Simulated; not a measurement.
TiO₂ in space group Pnma (No. 62; Ti on 4c, O on 4c, O on 4c) is relaxed with PBE (plane waves, PAW). What lattice parameters of the conventional cell result?

a = 5.976 Å, b = 3.772 Å, c = 9.042 Å.

Give the free coordinates with the occupied sites.

In one choice of origin and axes:

```json
[
 {"atom": "Ti", "site": "4c", "symmetry": ".m.", "x": "0.0052", "y": "0.7500", "z": "0.3640"},
 {"atom": "O", "site": "4c", "symmetry": ".m.", "x": "0.0322", "y": "0.2500", "z": "0.4174"},
 {"atom": "O", "site": "4c", "symmetry": ".m.", "x": "0.2480", "y": "0.2500", "z": "0.7407"}
]
```

Is it a metal or does it have a gap at this level?

A gap of 2.95 eV, indirect.

The workflow started from a Materials Project entry (that database holds measured and hypothetical structures alike); the Crystallography Open Database files this formula in space group No. 62, but the cells were not matched. It is not the phase usual at ambient conditions (space group No. 61, 136, 141). The PBE relaxation kept the symmetry of its start; whether a distortion lowers the energy is not shown. The run is not spin-polarised.

Potentials: the later of the program's two PAW sets.
